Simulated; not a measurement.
Given:

SiO$_{2}$:
Space group P3₂21 (No. 154); a = 4.9203 Å, b = 4.9203 Å, c = 5.4162 Å, α = 90.00°, β = 90.00°, γ = 120.00°

```csv
atom,site,symmetry,x,y,z
Si,3a,.2.,0.5311,0.5311,0.0000
O,6c,1,0.2691,0.4132,0.2155
```

This is the r²SCAN-relaxed structure.

All from plane-wave PAW r²SCAN, unless another level is named. Give the electronic dielectric constant ε∞ (DFPT).

2.37 (xx = yy), 2.40 (zz).

Give the Born charges (a third of the trace).

Si +3.38, O -1.69 e.

And the static dielectric constant ε0 (ions relaxed, cell fixed)?

4.40 (xx = yy), 4.60 (zz).

Give the largest static χ(2) component.

0.69 pm/V.

Predict the Bader charges.

Si +3.37, O -1.68 e.

Space group P3_221. The r²SCAN relaxation kept the symmetry of its start; phonons on a q-mesh show no instability.

Potentials: the later of the program's two PAW sets.
